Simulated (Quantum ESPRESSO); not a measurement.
## NSi2Ge4B (a curve over one atom's position)

Computed values, not a measurement. The program is pw.x of Quantum ESPRESSO 7.5 (plane-wave density functional theory). The cell is made up: 8 atoms on a zincblende/diamond lattice, with randomly drawn elements, strain and displacements, not relaxed. PseudoDojo standard norm-conserving files (v0.5 for PBE, v0.4.1 for LDA and PBEsol) set the functional; there is no spin polarisation, spin-orbit coupling or dispersion term, and the masses in the input are unused placeholders.

Seven runs move atom 7 (Ge, counted in the order of the input) along y and keep all else fixed.

Input of the run at +0.0038:

```
&control calculation='scf', pseudo_dir='./dojo.nc.sr.pbe.v0_5.standard.upf', outdir='./o', disk_io='low', tprnfor=.true., tstress=.true. /
&system ibrav=0, nat=8, ntyp=4, nbnd=46, ecutwfc=84.00895049, nosym=.true., tot_charge=0,
 occupations='smearing', smearing='fd', degauss=0.0073498644
/
&electrons conv_thr=7.350e-09, electron_maxstep=60, /
ATOMIC_SPECIES
B 1.0 B.upf
Ge 1.0 Ge.upf
N 1.0 N.upf
Si 1.0 Si.upf
CELL_PARAMETERS angstrom
5.7394 -0.0147 0.0063
-0.0147 5.8883 0.0059
0.0063 0.0059 5.8665
ATOMIC_POSITIONS angstrom
N -0.0013 0.0376 -0.0264
Si -0.0111 2.948 2.9516
Si 2.8413 0.0053 2.9317
Ge 2.8846 2.8812 -0.0115
Ge 1.3967 1.501 1.4675
Ge 1.4503 4.4118 4.386
Ge 4.2607 1.4811 4.406
B 4.2771 4.4225 1.4945
K_POINTS automatic
6 6 6 1 1 1
```

```
shift of atom 7 along y (Å)  free energy less that of the input shown (eV)  Fx on atom 7 (eV/Å)  Fy on atom 7 (eV/Å)  Fz on atom 7 (eV/Å)  pressure (GPa)  iterations
                    -0.1895                                        -0.0741                1.581                0.295                0.726          -11.87          11
                    -0.1725                                        -0.0781                1.540                0.179                0.658          -11.87          11
                    -0.0504                                        -0.0477                1.289               -0.684                0.190          -11.79          11
                    +0.0038                                         0.0000                1.200               -1.076               -0.007          -11.69          11
                    +0.0789                                         0.1011                1.100               -1.615               -0.270          -11.50          11
                    +0.1774                                         0.2942                1.012               -2.301               -0.598          -11.16          11
```

Question: one run is left out of the table, at -0.1387. Estimate its Fy on atom 7 (eV/Å).

Answer: -0.056. The whole row:

```
shift of atom 7 along y (Å)  free energy less that of the input shown (eV)  Fx on atom 7 (eV/Å)  Fy on atom 7 (eV/Å)  Fz on atom 7 (eV/Å)  pressure (GPa)  iterations
                    -0.1387                                        -0.0803                1.464               -0.056                0.525          -11.87          11
```

A cubic fit gives dFy/dy = -7.22 eV/Å² at zero shift. Across the table the free energy follows the integral of the force to within 0.1 meV. A rerun of one of the cells at 1437 eV and a 8 x 8 x 8 mesh moved values by no more than 0.003 eV in energy, 0.02 GPa in stress and 0.009 eV/Å in force.